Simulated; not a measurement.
Input file for the program:

Input:
```yaml
crystal:
  lattice:
    - [5.4882379986, 0.0, 0.0]
    - [0.0, 3.1193576766, 0.0]
    - [0.0, 0.0, 6.1444270427]
  atoms:
    - { symbol: P, position: [0.6899610139, 0.25, 0.0634980147] }
    - { symbol: P, position: [0.3100389861, 0.75, 0.9365019853] }
    - { symbol: P, position: [0.8100389861, 0.75, 0.5634980147] }
    - { symbol: P, position: [0.1899610139, 0.25, 0.4365019853] }
    - { symbol: Ru, position: [0.4960675778, 0.25, 0.7052471301] }
    - { symbol: Ru, position: [0.5039324222, 0.75, 0.2947528699] }
    - { symbol: Ru, position: [0.0039324222, 0.75, 0.2052471301] }
    - { symbol: Ru, position: [0.9960675778, 0.25, 0.7947528699] }
kpoints:
  mp_grid: { grid: [11, 19, 10] }
hamiltonian:
  xc: pbesol
  pseudopotentials: { kind: paw }
scf:
  occupations: { method: fermi_dirac, width: 0.1 }
elastic: { mode: relaxed_ion, stencil: two_point, amplitude: 0.005, f_tol: 0.0005 }
```

Output (shortened):

```
Pseudopotential: P, paw, valence charge 5
Pseudopotential: Ru, paw, valence charge 16
Functional definition: PBEsol
Crystal: 8 atoms, lattice volume = 105.191 Å³
Basis set: ecut = 420 eV, 2077 PW (Γ), exchange–correlation on 80×48×90 points (8 copies of the dense FFT grid, shifted against one another)
Bands: 51, of which v1, the nominal top of the filled ones, is band 42 counted from 1 (41 counted from 0)
Symmetry: 8 space group operations
Space group: Pnma (ITA 62), of the structure as read, at distance tolerance 4.7e-5 Å
k-points: 360 of 2090
SCF 1 converged in 11 iterations: F = -26231.415822 eV  dr2 = 6.98e-14
relax step   1: F+E_penalty+E_count = -26231.41582155 eV  Δ(F+E_penalty+E_count) = +0.000e0 eV  max|allowed force component| = 2.122e-2 eV/Å  Δτ_max = 0.0000 Å  (11 SCF iters, accepted)
Crystal: 8 atoms, lattice volume = 105.191 Å³
SCF 2 converged in 11 iterations: F = -26231.415857 eV  dr2 = 1.33e-14
relax step   2: F+E_penalty+E_count = -26231.41585688 eV  Δ(F+E_penalty+E_count) = -3.533e-5 eV  max|allowed force component| = 9.393e-3 eV/Å  Δτ_max = 0.0013 Å  (11 SCF iters, accepted)
Crystal: 8 atoms, lattice volume = 105.191 Å³
SCF 3 converged in 7 iterations: F = -26231.415867 eV  dr2 = 4.91e-14
relax step   3: F+E_penalty+E_count = -26231.41586744 eV  Δ(F+E_penalty+E_count) = -1.056e-5 eV  max|allowed force component| = 4.883e-3 eV/Å  Δτ_max = 0.0004 Å  (7 SCF iters, accepted)
Crystal: 8 atoms, lattice volume = 105.191 Å³
SCF 4 converged in 8 iterations: F = -26231.415872 eV  dr2 = 9.13e-15
relax step   4: F+E_penalty+E_count = -26231.41587197 eV  Δ(F+E_penalty+E_count) = -4.532e-6 eV  max|allowed force component| = 1.183e-3 eV/Å  Δτ_max = 0.0004 Å  (8 SCF iters, accepted)
Crystal: 8 atoms, lattice volume = 105.191 Å³
SCF 5 converged in 11 iterations: F = -26231.415873 eV  dr2 = 4.23e-19
relax step   5: F+E_penalty+E_count = -26231.41587267 eV  Δ(F+E_penalty+E_count) = -7.020e-7 eV  max|allowed force component| = 1.768e-3 eV/Å  Δτ_max = 0.0003 Å  (11 SCF iters, accepted)
Crystal: 8 atoms, lattice volume = 105.191 Å³
SCF 6 converged in 7 iterations: F = -26231.415873 eV  dr2 = 2.20e-14
relax step   6: F+E_penalty+E_count = -26231.41587308 eV  Δ(F+E_penalty+E_count) = -4.089e-7 eV  max|allowed force component| = 3.669e-4 eV/Å  Δτ_max = 0.0002 Å  (7 SCF iters, accepted)
Crystal: 8 atoms, lattice volume = 105.191 Å³
SCF 7 converged in 14 iterations: F = -26231.415873 eV  dr2 = 0.0
Crystal: 8 atoms, lattice volume = 104.665 Å³
Basis set: ecut = 420 eV, 2045 PW (Γ), exchange–correlation on 80×48×90 points (8 copies of the dense FFT grid, shifted against one another)
SCF 8 converged in 11 iterations: F = -26231.410967 eV  dr2 = 5.14e-15
relax step   1: F+E_penalty+E_count = -26231.41096732 eV  Δ(F+E_penalty+E_count) = +0.000e0 eV  max|allowed force component| = 2.481e-2 eV/Å  Δτ_max = 0.0000 Å  (11 SCF iters, accepted)
Crystal: 8 atoms, lattice volume = 104.665 Å³
SCF 9 converged in 9 iterations: F = -26231.411255 eV  dr2 = 2.05e-14
relax step   2: F+E_penalty+E_count = -26231.41125545 eV  Δ(F+E_penalty+E_count) = -2.881e-4 eV  max|allowed force component| = 7.165e-4 eV/Å  Δτ_max = 0.0054 Å  (9 SCF iters, accepted)
Crystal: 8 atoms, lattice volume = 104.665 Å³
SCF 10 converged in 11 iterations: F = -26231.411256 eV  dr2 = 1.98e-19
relax step   3: F+E_penalty+E_count = -26231.41125571 eV  Δ(F+E_penalty+E_count) = -2.630e-7 eV  max|allowed force component| = 2.606e-4 eV/Å  Δτ_max = 0.0001 Å  (11 SCF iters, accepted)
Crystal: 8 atoms, lattice volume = 104.665 Å³
[...]
relax step   3: F+E_penalty+E_count = -26231.41504268 eV  Δ(F+E_penalty+E_count) = -7.541e-7 eV  max|allowed force component| = 2.874e-5 eV/Å  Δτ_max = 0.0002 Å  (11 SCF iters, accepted)
Crystal: 8 atoms, lattice volume = 105.191 Å³
SCF 58 converged in 11 iterations: F = -26231.415043 eV  dr2 = 6.10e-19
Crystal: 8 atoms, lattice volume = 105.191 Å³
SCF 59 converged in 10 iterations: F = -26231.414931 eV  dr2 = 5.67e-15
relax step   1: F+E_penalty+E_count = -26231.41493098 eV  Δ(F+E_penalty+E_count) = +0.000e0 eV  max|allowed force component| = 2.031e-2 eV/Å  Δτ_max = 0.0000 Å  (10 SCF iters, accepted)
Crystal: 8 atoms, lattice volume = 105.191 Å³
SCF 60 converged in 8 iterations: F = -26231.415040 eV  dr2 = 1.71e-14
relax step   2: F+E_penalty+E_count = -26231.41504049 eV  Δ(F+E_penalty+E_count) = -1.095e-4 eV  max|allowed force component| = 2.428e-3 eV/Å  Δτ_max = 0.0015 Å  (8 SCF iters, accepted)
Crystal: 8 atoms, lattice volume = 105.191 Å³
SCF 61 converged in 7 iterations: F = -26231.415042 eV  dr2 = 7.49e-14
relax step   3: F+E_penalty+E_count = -26231.41504185 eV  Δ(F+E_penalty+E_count) = -1.368e-6 eV  max|allowed force component| = 1.521e-3 eV/Å  Δτ_max = 0.0004 Å  (7 SCF iters, accepted)
Crystal: 8 atoms, lattice volume = 105.191 Å³
SCF 62 converged in 11 iterations: F = -26231.415043 eV  dr2 = 2.49e-19
relax step   4: F+E_penalty+E_count = -26231.41504257 eV  Δ(F+E_penalty+E_count) = -7.201e-7 eV  max|allowed force component| = 4.898e-4 eV/Å  Δτ_max = 0.0002 Å  (11 SCF iters, accepted)
Crystal: 8 atoms, lattice volume = 105.191 Å³
SCF 63 converged in 11 iterations: F = -26231.415043 eV  dr2 = 4.94e-19
SCF converged after 14 iterations
Stability not checked: this state was not tested for a lower state beside it, because too few of the mixer's solves of this state at the end of the SCF gave a …
Free energy (F): -26231.415873 eV
Harris-Foulkes:  -26231.415873 eV  (|F-HF|=7.28e-12)
Internal energy: -26231.286630 eV  (E = F + TS)
E sigma→0 (E₀):  -26231.351252 eV
Entropy (-TS):   -0.129243 eV (-16.155 meV/atom)
Fermi energy:    18.593857 eV
--- Per-component energies (eV) ---
  E_band       = -321.081905
  E_kinetic    = 2368.482013
  E_local      = -6836.998708  (includes V_loc(G=0)·N_el)
  E_nonlocal   = 1516.956655
  E_hartree    = 2384.049644
  E_xc         = -1013.381540
  E_vxc        = -1212.840073  (∫ρ·V_xc dr)
  E_paw        = -15817.583860  (= ΣΔE_a)
  E_vpaw       = -924.780322  (= ΣTr[D̂ρ^β])
  E_aug_tail   = -0.000758  (compensation charges beyond the density's cutoff)
  E_ewald      = -8834.007644
  E_core_change = 1.197568  (= ΣΔE_core)
  E_smearing   = -0.129243  (= −TS)
  E_closure    = 0.000000  (closes the sum)
  Σ components = -26231.415873   (vs F -26231.415873, Δ=0.00e0)
--- Forces (eV/Å), atoms counted from 1 ---
  atom   1  P     -0.00010113     0.00000000     0.00036690
  atom   2  P      0.00010113     0.00000000    -0.00036690
  atom   3  P      0.00010113     0.00000000     0.00036690
  atom   4  P     -0.00010113     0.00000000    -0.00036690
  atom   5  Ru    -0.00002237     0.00000000     0.00024207
  atom   6  Ru     0.00002237     0.00000000    -0.00024207
  atom   7  Ru     0.00002237     0.00000000     0.00024207
  atom   8  Ru    -0.00002237     0.00000000    -0.00024207
  max |Σ_I F_I| component: 8.67e-19 eV/Å
--- Stress (GPa, compression-positive) ---
        0.298545       0.000000       0.000000
        0.000000       0.236079       0.000000
        0.000000       0.000000      -0.156093
  P = ⅓ Tr σ = 0.1262 GPa (1.262 kbar)
--- Band table (eV; the first three rows and the last of 360) ---
  k-point 0: bands = ["-54.3118", "-54.2940", "-54.2740", "-54.2563", "-24.6770", "-24.6507", "-24.4813", "-24.4571", "-24.3140", "-24.3136", "-24.3086", "-24.2663", "-24.2611", "-24.2519", "-24.2468", "-24.2197", "3.7815", "5.7759", "6.7873", "7.7346", …
  k-point 1: bands = ["-54.3115", "-54.2948", "-54.2732", "-54.2566", "-24.6763", "-24.6513", "-24.4799", "-24.4568", "-24.3144", "-24.3143", "-24.3080", "-24.2708", "-24.2567", "-24.2522", "-24.2471", "-24.2203", "3.8178", "5.6981", "6.8261", "7.7133", …
  k-point 2: bands = ["-54.3106", "-54.2967", "-54.2712", "-54.2575", "-24.6744", "-24.6530", "-24.4763", "-24.4559", "-24.3165", "-24.3153", "-24.3062", "-24.2770", "-24.2529", "-24.2505", "-24.2481", "-24.2221", "3.9251", "5.4944", "6.9213", "7.6521", …
  k-point 359: bands = ["-54.2780", "-54.2780", "-54.2725", "-54.2725", "-24.5054", "-24.5054", "-24.4714", "-24.4714", "-24.4315", "-24.4315", "-24.4087", "-24.4087", "-24.3180", "-24.3180", "-24.3060", "-24.3060", "6.8625", "6.8625", "7.1403", "7.1403", …
--- Elastic constants: 6 strain directions × 2 members + reference (group order 8) ---
  dense FFT box of the reference and of every strained cell: 40×24×45
  strains applied: 11, 22, 33, 23, 13, 12; error gains …
  reference relaxed by the batch: 6 steps …
  largest displacement 1.3e-3 Å; the constants are those of the deck's cell at these positions:
  atoms:
    - { symbol: P, position: [0.6899874654918058, 0.24999999999999997, 0.06355064346189626] }
    - { symbol: P, position: [0.3100125345081941, 0.7499999999999999, 0.9364493565381037] }
    - { symbol: P, position: [0.8100125345081941, 0.7499999999999999, 0.5635506434618962] }
    - { symbol: P, position: [0.18998746549180584, 0.24999999999999997, 0.43644935653810374] }
    - { symbol: Ru, position: [0.4961677106205802, 0.24999999999999997, 0.7050565925940606] }
    - { symbol: Ru, position: [0.5038322893794197, 0.7499999999999999, 0.29494340740593933] }
    - { symbol: Ru, position: [0.0038322893794198037, 0.7499999999999999, 0.20505659259406064] }
    - { symbol: Ru, position: [0.9961677106205798, 0.24999999999999997, 0.7949434074059393] }
  C = ∂σ_k/∂η_j (tension-positive GPa; Voigt order 11 22 33 23 13 12):
       437.329    145.179    156.810      0.000      0.000      0.000
       145.128    281.820    199.332      0.000      0.000      0.000
       156.370    198.868    390.164      0.000      0.000      0.000
         0.000      0.000      0.000    129.044      0.000      0.000
         0.000      0.000      0.000      0.000     78.114      0.000
         0.000      0.000      0.000      0.000      0.000    100.804
  reference stress σ⁰ (GPa):     -0.299     -0.236      0.156      0.000      0.000      0.000
  moduli (Voigt/Reuss/Hill, GPa): K = 234.56/227.29/230.92   G = 102.16/93.69/97.92   E = 257.39   ν = 0.314
  mechanically stable: yes (min eigenvalue of sym C = 78.11 GPa)
  strain η (Voigt 11):  stress-route row diagonal C_11 = 437.33 GPa, energy-path curvature d²(F+E_count+ΔE)/dδ²/Ω₀ = 437.30 GPa
         δ    σ_11 (GPa)             F (eV)   n_scf  n_hpsi   n_pw
    -5.000e-3      -2.5308      -26231.4112557      11  316814   2068   relax 3 steps, max|allowed force component| 2.61e-4 eV/Å
     5.000e-3       1.8425      -26231.4133090      11  315863   2089   relax 4 steps, max|allowed force component| 9.13e-5 eV/Å
  strain η (Voigt 22):  stress-route row diagonal C_22 = 281.82 GPa, energy-path curvature d²(F+E_count+ΔE)/dδ²/Ω₀ = 281.81 GPa
         δ    σ_22 (GPa)             F (eV)   n_scf  n_hpsi   n_pw
    -5.000e-3      -1.6777      -26231.4127498      10  298528   2067   relax 3 steps, max|allowed force component| 2.85e-4 eV/Å
     5.000e-3       1.1405      -26231.4143714      11  315954   2089   relax 4 steps, max|allowed force component| 5.05e-5 eV/Å
  strain η (Voigt 33):  stress-route row diagonal C_33 = 390.16 GPa, energy-path curvature d²(F+E_count+ΔE)/dδ²/Ω₀ = 390.17 GPa
         δ    σ_33 (GPa)             F (eV)   n_scf  n_hpsi   n_pw
    -5.000e-3      -1.8389      -26231.4131358      11  316784   2068   relax 3 steps, max|allowed force component| 2.99e-4 eV/Å
     5.000e-3       2.0627      -26231.4122010      11  315634   2088   relax 4 steps, max|allowed force component| 3.73e-5 eV/Å
  strain η (Voigt 23):  stress-route row diagonal C_44 = 129.04 GPa, energy-path curvature d²(F+E_count+ΔE)/dδ²/Ω₀ = 129.06 GPa
         δ    σ_23 (GPa)             F (eV)   n_scf  n_hpsi   n_pw
    -5.000e-3      -0.6452      -26231.4148117      11  505468   2077   relax 4 steps, max|allowed force component| 4.68e-5 eV/Å
     5.000e-3       0.6452      -26231.4148117      11  505491   2077   relax 4 steps, max|allowed force component| 3.64e-4 eV/Å
  strain η (Voigt 13):  stress-route row diagonal C_55 = 78.11 GPa, energy-path curvature d²(F+E_count+ΔE)/dδ²/Ω₀ = 78.14 GPa
         δ    σ_13 (GPa)             F (eV)   n_scf  n_hpsi   n_pw
    -5.000e-3      -0.3906      -26231.4152309      12  520512   2077   relax 5 steps, max|allowed force component| 1.20e-4 eV/Å
     5.000e-3       0.3906      -26231.4152309      12  520606   2077   relax 3 steps, max|allowed force component| 6.06e-5 eV/Å
  strain η (Voigt 12):  stress-route row diagonal C_66 = 100.80 GPa, energy-path curvature d²(F+E_count+ΔE)/dδ²/Ω₀ = 101.00 GPa
         δ    σ_12 (GPa)             F (eV)   n_scf  n_hpsi   n_pw
    -5.000e-3      -0.5041      -26231.4150427      11  553471   2078   relax 3 steps, max|allowed force component| 2.87e-5 eV/Å
     5.000e-3       0.5039      -26231.4150426      11  553304   2078   relax 4 steps, max|allowed force component| 4.90e-4 eV/Å
```

Cost: roughly 100 core-minutes on shared cores.

The first step of the workflow began from a Materials Project structure, measured or hypothetical; the Crystallography Open Database copy checked does not list it. Whether it is the stable phase at ambient conditions was not checked. The PBEsol relaxation kept the symmetry of its start; whether a distortion lowers the energy is not shown. The run is not spin-polarised. As this level gives no gap, shear constants depend on the k-mesh and smearing (Fermi–Dirac, 0.1 eV here). Spin–orbit coupling is left out wherever it is not named.

Potentials: the later of the program's two PAW sets.

The program is a plane-wave DFT code.
